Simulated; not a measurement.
Input file for the unnamed code:

Unnamed-code input:
```yaml
crystal:
  lattice:
    - [0.0, 2.0191353325, 2.0191353325]
    - [2.0191353325, 0.0, 2.0191353325]
    - [2.0191353325, 2.0191353325, 0.0]
  atoms:
    - { symbol: Cr, position: [0.5, 0.5, 0.5] }
    - { symbol: C, position: [0.0, 0.0, 0.0] }
kpoints:
  mp_grid: { grid: [17, 17, 17] }
  band_path:
    path:
      - [[0.0, 0.0, 0.0], [0.5, 0.0, 0.5], [0.625, 0.25, 0.625]]  # Γ-X-U
      - [[0.375, 0.375, 0.75], [0.0, 0.0, 0.0], [0.5, 0.5, 0.5], [0.5, 0.25, 0.75], [0.5, 0.0, 0.5]]  # K-Γ-L-W-X
    npoints: 18
basis: { xc_grid: 2 }
hamiltonian:
  xc: pbesol
  pseudopotentials: { kind: paw }
magnetization: { spin_polarized: true }
scf:
  n_extra_bands: 9
  convergence: { dr2_threshold: 0.0000000001 }
  occupations: { method: gaussian, width: 0.05 }
checkpoint: { write: metal.run }
output:
  forces: true
  stress: true
  eigenvalues: true
  cutoff_correction: 700 eV
  dos:
    e_range: [-15.0, 12.0]
    de: 0.05
    nscf_kmesh: { grid: [26, 26, 26] }
    projected: { site_lists: { cell: [C, Cr] } }
```

Output (shortened):

```
Pseudopotentials: kind: paw
Pseudopotential: Cr, paw, valence charge 14
Pseudopotential: C, paw, valence charge 4
Functional definition: PBEsol
Crystal: 2 atoms, lattice volume = 16.464 Å³
Basis set: ecut = 420 eV, 331 PW (Γ), exchange–correlation on 40×40×40 points (8 copies of the dense FFT grid, shifted against one another)
Bands: 18, of which v1, the nominal top of the filled ones, is band 9 counted from 1 (8 counted from 0)
Symmetry: 48 space group operations
Space group: Fm-3m (ITA 225), of the structure as read, at distance tolerance 2.5e-5 Å
k-points: 165 of 4913
PAW frozen core: Cr, regenerated for the run's functional, and the local potential with it
PAW frozen core: C, regenerated for the run's functional, and the local potential with it
Initial density: superposition of atomic densities (chi_scale 0.1, normalization cell, long waves kept (reshape's long-wave potential 0.00 eV rms))
Initial wavefunctions: pseudopotential atomic-orbital guess
Eigensolver: davidson
Functional: x = pbesol(κ = 0.804, μ = 0.12345679012345678), c = pbesol(β = 0.046)
SCF iter   1: F=—  HF=-3594.315749 eV  |F-HF|=—  |Δ(HF+E_count)|=         —  Δρ=1.40e-1 (↑1.40e-1 ↓5.26e-2)  dr2=5.50e0  dr2_m=3.68e-1  M=0.177 μB ∫|m|=0.194 μB  β_m=0.30  ethr=3.10e-3  ⟨swp⟩=4.2  Hψ=24139  notcnv=0
Mixer restart at iter 1: flushing history
all-band conjugate gradients solve this SCF's bands
preconditioner: auto → none
SCF iter   2: F=—  HF=-3594.473923 eV  |F-HF|=—  |Δ(HF+E_count)|=   1.58e-1  Δρ=7.89e-2 (↑7.89e-2 ↓3.07e-2)  dr2=1.94e0  dr2_m=1.33e-1  M=0.221 μB ∫|m|=0.250 μB  β_m=0.48  ethr=3.10e-3  ⟨swp⟩=3.0  Hψ=13218  notcnv=0  defer=1067
SCF iter   3: F=—  HF=-3595.548158 eV  |F-HF|=—  |Δ(HF+E_count)|=    1.07e0  Δρ=1.08e-2 (↑1.08e-2 ↓1.05e-2)  dr2=2.78e-2  dr2_m=4.92e-4  M=0.308 μB ∫|m|=0.363 μB  β_m=0.60  ethr=3.10e-3  ⟨swp⟩=2.7  Hψ=11150  notcnv=0  defer=1084
SCF iter   4: F=—  HF=-3595.696681 eV  |F-HF|=—  |Δ(HF+E_count)|=   1.49e-1  Δρ=5.79e-3 (↑5.79e-3 ↓2.66e-3)  dr2=3.22e-3  dr2_m=1.65e-3  M=0.347 μB ∫|m|=0.410 μB  β_m=0.67  ethr=1.54e-4  ⟨swp⟩=2.0  Hψ=13114  notcnv=0  defer=1051
SCF iter   5: F=—  HF=-3595.720319 eV  |F-HF|=—  |Δ(HF+E_count)|=   2.36e-2  Δρ=5.05e-3 (↑5.05e-3 ↓1.86e-3)  dr2=1.81e-3  dr2_m=1.63e-3  M=0.376 μB ∫|m|=0.444 μB  β_m=0.84  ethr=1.79e-5  ⟨swp⟩=2.3  Hψ=9306  notcnv=0  defer=1051
SCF iter   6: F=—  HF=-3595.723375 eV  |F-HF|=—  |Δ(HF+E_count)|=   3.06e-3  Δρ=1.26e-3 (↑4.65e-4 ↓1.26e-3)  dr2=4.62e-4  dr2_m=3.19e-5  M=0.403 μB ∫|m|=0.477 μB  β_m=0.92  ethr=1.00e-5  ⟨swp⟩=2.7  Hψ=9885  notcnv=0  defer=1051
SCF iter   7: F=—  HF=-3595.723630 eV  |F-HF|=—  |Δ(HF+E_count)|=   2.55e-4  Δρ=9.29e-4 (↑9.29e-4 ↓7.04e-4)  dr2=4.78e-5  dr2_m=9.22e-5  M=0.418 μB ∫|m|=0.495 μB  β_m=0.93  ethr=2.57e-6  ⟨swp⟩=2.1  Hψ=7464  notcnv=0  defer=1051
SCF iter   8: F=—  HF=-3595.723624 eV  |F-HF|=—  |Δ(HF+E_count)|=   5.57e-6  Δρ=8.65e-4 (↑8.65e-4 ↓3.55e-4)  dr2=9.90e-5  dr2_m=4.41e-5  M=0.425 μB ∫|m|=0.504 μB  β_m=0.97  ethr=2.66e-7  ⟨swp⟩=1.7  Hψ=6953  notcnv=0  defer=1051
SCF iter  13: F=-3595.723623 eV  HF=-3595.723623 eV  |F-HF|=4.55e-13  |Δ(HF+E_count)|=  3.18e-12  Δρ=6.79e-8 (↑2.40e-8 ↓6.79e-8)  dr2=6.04e-13  dr2_m=2.53e-13  M=0.430 μB ∫|m|=0.510 μB  ethr=1.00e-12  ⟨swp⟩=6.2  Hψ=25795  notcnv=0
SCF 1 converged in 13 iterations: F = -3595.723623 eV  dr2 = 6.04e-13
Crystal: 2 atoms, lattice volume = 16.464 Å³
Initial density: read from a saved state, or passed on in memory by an earlier SCF of this step, an earlier step, the calling program or the single point that …
Initial wavefunctions: those read from a saved state, or passed on in memory by an earlier step or the calling program
iter 1 solved again at ethr=1.00e-12 eV; its pass at ethr=5.56e-6 eV (dr2=6.04e-13 eV) is discarded
SCF iter   1: F=—  HF=-3595.723623 eV  |F-HF|=—  |Δ(HF+E_count)|=         —  Δρ=6.78e-8 (↑2.40e-8 ↓6.78e-8)  dr2=6.03e-13  dr2_m=2.53e-13  M=0.430 μB ∫|m|=0.510 μB  ethr=1.00e-12  ⟨swp⟩=1.0  Hψ=33686  notcnv=0
preconditioner: auto → none
SCF iter   2: F=—  HF=-3595.727900 eV  |F-HF|=—  |Δ(HF+E_count)|=   4.28e-3  Δρ=6.80e-3 (↑6.80e-3 ↓4.87e-3)  dr2=2.03e-2  dr2_m=3.51e-4  M=0.818 μB ∫|m|=0.966 μB  ethr=5.56e-6  ⟨swp⟩=1.0  Hψ=28368  notcnv=0
SCF iter   3: F=—  HF=-3595.724666 eV  |F-HF|=—  |Δ(HF+E_count)|=   3.23e-3  Δρ=8.60e-4 (↑8.60e-4 ↓3.86e-4)  dr2=6.08e-5  dr2_m=3.71e-5  M=0.824 μB ∫|m|=0.974 μB  ethr=5.56e-6  ⟨swp⟩=1.0  Hψ=18049  notcnv=0
SCF iter   4: F=—  HF=-3595.724664 eV  |F-HF|=—  |Δ(HF+E_count)|=   2.01e-6  Δρ=5.02e-5 (↑5.02e-5 ↓4.82e-5)  dr2=1.06e-7  dr2_m=3.27e-7  M=0.835 μB ∫|m|=0.992 μB  ethr=9.43e-7  ⟨swp⟩=1.0  Hψ=13200  notcnv=0
this SCF's setup event announced max_iter 4 …
SCF iter   5: F=—  HF=-3595.724664 eV  |F-HF|=—  |Δ(HF+E_count)|=   2.29e-7  Δρ=4.20e-6 (↑1.31e-6 ↓4.20e-6)  dr2=2.02e-9  dr2_m=5.83e-10  M=0.834 μB ∫|m|=0.991 μB  ethr=3.61e-9  ⟨swp⟩=1.0  Hψ=13644  notcnv=0
SCF iter   6: F=—  HF=-3595.724664 eV  |F-HF|=—  |Δ(HF+E_count)|=  2.12e-10  Δρ=8.01e-7 (↑8.01e-7 ↓3.84e-7)  dr2=1.06e-10  dr2_m=1.06e-11  M=0.834 μB ∫|m|=0.990 μB  ethr=2.30e-11  ⟨swp⟩=1.0  Hψ=16217  notcnv=0
SCF iter   7: F=-3595.724664 eV  HF=-3595.724664 eV  |F-HF|=5.00e-12  |Δ(HF+E_count)|=  4.46e-11  Δρ=1.00e-7 (↑1.00e-7 ↓9.57e-8)  dr2=5.84e-12  dr2_m=1.11e-14  M=0.834 μB ∫|m|=0.990 μB  ethr=1.00e-12  ⟨swp⟩=1.0  Hψ=13233  notcnv=0
SCF iter   8: F=-3595.724664 eV  HF=-3595.724664 eV  |F-HF|=7.28e-12  |Δ(HF+E_count)|=  1.36e-12  Δρ=1.00e-7 (↑1.00e-7 ↓9.57e-8)  dr2=5.84e-12  dr2_m=1.11e-14  M=0.834 μB ∫|m|=0.990 μB  ethr=1.00e-12  ⟨swp⟩=1.0  Hψ=13266  notcnv=0
SCF 2 converged in 8 iterations: F = -3595.724664 eV  dr2 = 5.84e-12
Crystal: 2 atoms, lattice volume = 16.464 Å³
iter 1 solved again at ethr=1.00e-12 eV; its pass at ethr=3.10e-3 eV (dr2=6.54e-12 eV) is discarded
SCF iter   1: F=—  HF=-3595.724664 eV  |F-HF|=—  |Δ(HF+E_count)|=         —  Δρ=1.00e-7 (↑1.00e-7 ↓9.64e-8)  dr2=5.86e-12  dr2_m=1.12e-14  M=0.834 μB ∫|m|=0.990 μB  β_m=0.30  ethr=1.00e-12  ⟨swp⟩=2.0  Hψ=27488  notcnv=0
preconditioner: auto → none
SCF iter   2: F=-3595.724664 eV  HF=-3595.724664 eV  |F-HF|=3.64e-12  |Δ(HF+E_count)|=  1.82e-12  Δρ=1.11e-7 (↑1.11e-7 ↓5.10e-8)  dr2=3.90e-12  dr2_m=2.31e-13  M=0.834 μB ∫|m|=0.990 μB  ethr=1.00e-12  ⟨swp⟩=3.4  Hψ=14647  notcnv=0
SCF 3 converged in 2 iterations: F = -3595.724664 eV  dr2 = 3.90e-12
the run went on to a lower state: an SCF along what the orbitals of the run's state read of its open shells (or to have them read …
NSCF: frozen V_eff on 110 k-points
NSCF: frozen V_eff on 511 k-points
SCF converged after 2 iterations
Magnetization: 0.8337 μB (9.4169 up, 8.5831 down)
Absolute magnetization: 0.9905 μB (∫|ρ↑−ρ↓|, with the PAW one-centre terms)
Spin contamination: 0.0128 ħ² per cell (⟨S²⟩ above its minimum at these occupations)
Per-site moments (μB) at R_I (Å): [(0.7911415207672953, 0.83289332465625), (-0.07221964141726638, 0.83289332465625)]
Free energy (F): -3595.724664 eV
Harris-Foulkes:  -3595.724664 eV  (|F-HF|=3.64e-12)
Internal energy: -3595.721813 eV  (E = F + TS)
E sigma→0 (E₀):  -3595.723239 eV
Entropy (-TS):   -0.002851 eV (-1.426 meV/atom)
Estimated correction to a cutoff of 700 eV: -0.006635 eV
Fermi energy:    18.618237 eV
--- Per-component energies (eV) ---
  E_band       = -123.521744
  E_kinetic    = 434.084344
  E_local      = -1291.940660  (includes V_loc(G=0)·N_el)
  E_nonlocal   = 106.683989
  E_hartree    = 555.555027
  E_xc         = -188.046829
  E_vxc        = -239.247135  (∫ρ·V_xc dr)
  E_paw        = -1261.676375  (= ΣΔE_a)
  E_vpaw       = -244.212699  (= ΣTr[D̂ρ^β])
  E_aug_tail   = 0.000292  (compensation charges beyond the density's cutoff)
  E_ewald      = -1950.562702
  E_core_change = 0.181100  (= ΣΔE_core)
  E_smearing   = -0.002851  (= −TS)
  E_closure    =  0.000000  (closes the sum)
  Σ components = -3595.724664   (vs F -3595.724664, Δ=0.00e0)
  [band-id]    e_kinetic+e_local+e_nonlocal+2·e_hartree+e_vxc+e_vpaw+e_augmentation_tail = -123.521814   (vs E_band -123.521744, Δ=-7.01e-5)
--- Forces (eV/Å), atoms counted from 1 ---
  atom   1  Cr     0.00000000     0.00000000     0.00000000
  atom   2  C      0.00000000     0.00000000     0.00000000
  max |Σ_I F_I| component: 0.0 eV/Å
--- Stress (GPa, compression-positive) ---
       -0.006373       0.000000       0.000000
        0.000000      -0.006373       0.000000
        0.000000       0.000000      -0.006373
  P = ⅓ Tr σ = -0.0064 GPa (-0.064 kbar)
  The stress holds the Pulay correction. Without it, at fixed plane waves, as pw.x and ABINIT print it: P = -0.4100 GPa
  The stress includes an estimate of the error left by incomplete SCF convergence (largest component 0.0001 GPa).
--- Band table (eV; the first three rows and the last of 330) ---
  k-point 0 ↑: bands = ["-53.8704", "-25.1867", "-25.1867", "-25.1867", "3.5960", "16.5395", "16.5395", "16.5395", "17.5232", "17.5232", "19.7254", "19.7254", "19.7254", "30.9755", "33.6285", "38.4320", "38.4320", "38.4320"]
  k-point 1 ↑: bands = ["-53.8686", "-25.1990", "-25.1880", "-25.1880", "3.6856", "16.3571", "16.5257", "16.5257", "17.2365", "17.2365", "19.7094", "20.1324", "20.1324", "31.1030", "33.5111", "38.3793", "38.3793", "38.5655"]
  k-point 2 ↑: bands = ["-53.8636", "-25.2341", "-25.1917", "-25.1917", "3.9505", "15.8403", "16.2106", "16.2106", "17.0159", "17.0159", "19.6780", "20.9782", "20.9782", "31.3717", "33.2043", "38.1604", "38.1604", "39.0286"]
  k-point 164 ↓: bands = ["-52.8313", "-24.4819", "-24.4594", "-24.3665", "7.5258", "13.2062", "13.4744", "14.1596", "19.5835", "19.8159", "20.1680", "21.9424", "22.2816", "32.8528", "32.9937", "33.8058", "37.8061", "42.9886"]
  band table: 18 of 18 bands, residual norms ≤ 1.0e-3 eV
```

Cost: roughly 70 core-seconds on shared cores.

The first step of the workflow began from a Materials Project structure, measured or hypothetical; the Crystallography Open Database copy checked does not list it. Its standing as an ambient phase is unchecked. The cell was relaxed with PBEsol under the symmetry of its start; its stability against distortions is not shown here. The run started spin-polarised, from site moments left out of the input above. The final state is ferromagnetic, chosen from 3 collinear starts compared on coarse meshes (ties went to the first, and starts can fall back to one state), not a proven ground state.

Potentials: the later of the program's two PAW sets.

The unnamed code is a plane-wave DFT program.
